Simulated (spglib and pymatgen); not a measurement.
# IrW in Pmma

Space group Pmma (No. 51); a = 4.469 Å, b = 2.773 Å, c = 4.825 Å, α = β = γ = 90.00°

```csv
atom,site,symmetry,x,y,z
Ir,2f,mm2,0.2500,0.5000,0.3224
W,2e,mm2,0.7500,0.0000,0.1726
```

**Question.** Describe the stacking of atomic layers parallel to (110) and the surface mesh of an ideal cut.

**Answer.** Surface mesh 4.825 Å × 5.260 Å, angle 90.0°, area 25.38 Å². The stacking repeats (up to a lateral shift) every 2.356 Å. Layers (atoms within 0.1 Å grouped), per mesh:

```tsv
layer	height (Å)	atoms	gap to next (Å)
1	0.00	Ir W	1.18
2	1.18	W Ir	1.18
```

Structure: Materials Project mp-30744, relaxed with DFT. (spglib and pymatgen; tolerance 0.01 Å.)
